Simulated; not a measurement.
Polymorphs of ZrIr, each relaxed with plane-wave PAW PBEsol:

A: Cmcm
a = 3.1416 Å, b = 10.1410 Å, c = 4.4640 Å, α = β = γ = 90.00°

```tsv
atom	site	symmetry	x	y	z
Zr	4c	m2m	0.0000	0.3567	0.2500
Ir	4c	m2m	0.0000	0.0915	0.2500
```

B: rock salt (Fm-3m)
a = 5.3628 Å, b = 5.3628 Å, c = 5.3628 Å, α = 90.00°, β = 90.00°, γ = 90.00°

```tsv
atom	site	symmetry	x	y	z
Ir	4a	m-3m	0.0000	0.0000	0.0000
Zr	4b	m-3m	0.5000	0.5000	0.5000
```

Problem. Rank these by energy per atom at 0 K (lowest first), as PBEsol gives it.

Solution. A (+0 meV/atom), B (+398 meV/atom)

Typed or built starts, not in the databases checked: B. Standing as an ambient phase not checked: A. All cells were relaxed under the symmetry of their starts (and spin orders); stability against distortions was not tested throughout. Rows with no word on spin ran without spin polarisation. Spin–orbit coupling is left out wherever it is not named.

Energies hold the estimated change up to a 700 eV cutoff; steps of a few meV lie near the error of the meshes.

Potentials: the earlier of the program's two PAW sets. The files were generated under PBE; for other functionals the program regenerates the frozen cores, and for LDA and PBEsol the local potential too.
